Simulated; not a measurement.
Te$_{2}$Pt (R-3m), relaxed with LDA (plane waves, PAW): a = b = 3.933 Å, c = 17.147 Å, α = β = 90.00°, γ = 120.00°.

| Quantity | Result |
|---|---|
| ΔH_f (eV/atom) | -0.36 |
| B₀ by P(V) fit (GPa) | 37.5 |

The same phase is relaxed and computed with PBE+D3(BJ) in the same code. What are the cell and these values now?

a = b = 3.960 Å, c = 17.170 Å, α = β = 90.00°, γ = 120.00°.

- ΔH_f (eV/atom) = -0.32
- B₀ by P(V) fit (GPa) = 41.3

Constructed cells (a structure type filled with these elements, in neither database checked): Te2Pt, R-3m (Pt on 3a, Te on 6c). Weakly bound layers, chains or molecules computed without a dispersion correction, so cells and soft constants are ill determined: Te2Pt, R-3m (Pt on 3a, Te on 6c) with LDA. All cells were relaxed under the symmetry of their starts (and spin orders); stability against distortions was not tested throughout. Rows with no word on spin ran without spin polarisation. Spin–orbit coupling is left out wherever it is not named.

Potentials: the later of the program's two PAW sets.

The program is a plane-wave DFT code.

Formation energies count from the lowest solids of the elements computed at the same level, not from gases.
